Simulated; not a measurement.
## Mn structure problem

This cell was written in a non-standard basis with a shifted origin.

```
CELL_PARAMETERS angstrom
      2.44134    -2.44134     0.00000
      0.00000     0.00000     4.88268
      0.00000    -2.44134    -2.44134
ATOMIC_POSITIONS crystal
  Mn 0.85504 0.49996 0.74615
  Mn 0.35504 0.74996 0.74615
```

Question: What is the symmetry of this crystal? Give space group, standard cell and sites.

Answer: Cubic, point group m-3m, Pearson symbol cF8, diamond structure; the primitive cell holds 2 atoms. Sites, in one of the equivalent choices of origin:

Space group Fd-3m, origin choice 1 (No. 227); a = b = c = 4.8827 Å, α = β = γ = 90.00°

```tsv
atom	site	symmetry	x	y	z
Mn	8a	-43m	0.0000	0.0000	0.0000
```

Relaxed structure: PBEsol, not spin-polarised, no dispersion term. This is a model phase: the elements were set into a structure type, and it need not exist. Analysis: spglib and pymatgen, 0.01 Å.
